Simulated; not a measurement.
A starting guess for PtSe$_{2}$:

```yaml
crystal:
  lattice:
    - [1.67496, 0.96704, 6.48518]
    - [-1.67496, 0.96704, 6.48518]
    - [0.00000, -1.93407, 6.48518]
  atoms:
    - { symbol: Pt, position: [0.00000, 0.00000, 0.00000] }
    - { symbol: Se, position: [0.75230, 0.75230, 0.75230] }
    - { symbol: Se, position: [0.58100, 0.58100, 0.58100] }
```

Question: What pressure and largest force component does DFT-LDA with PAW potentials find here?

Answer: -1.7 GPa and 0.38 eV/Å.

Question: Cell and atoms are relaxed under the start's symmetry. What changes?

Answer: The volume shrinks by 7.2 % and the energy changes by -131 meV/atom; space group R3m. Structure at the end of this first relaxation, on a coarse k-mesh:
```yaml
crystal:
  lattice:
    - [1.80428, 1.04170, 5.18416]
    - [-1.80428, 1.04170, 5.18416]
    - [0.00000, -2.08341, 5.18416]
  atoms:
    - { symbol: Pt, position: [0.00117, 0.00117, 0.00117] }
    - { symbol: Se, position: [0.75968, 0.75968, 0.75968] }
    - { symbol: Se, position: [0.57244, 0.57244, 0.57244] }
```

The cell is a constructed one: a structure type filled with these elements; neither database checked (COD, Materials Project) lists it. COD files the formula under space group No. 164. Whether it is the stable phase at ambient conditions was not checked. Symmetry was held in the LDA relaxation; whether a distortion lowers the energy is not shown. The run is not spin-polarised. A crystal of weakly bound layers computed without a dispersion correction: the cell and the soft elastic constants depend strongly on that. Spin–orbit coupling is left out wherever it is not named.

Potentials: the earlier of the program's two PAW sets. The files were generated under PBE; for other functionals the program regenerates the frozen cores, and for LDA and PBEsol the local potential too.
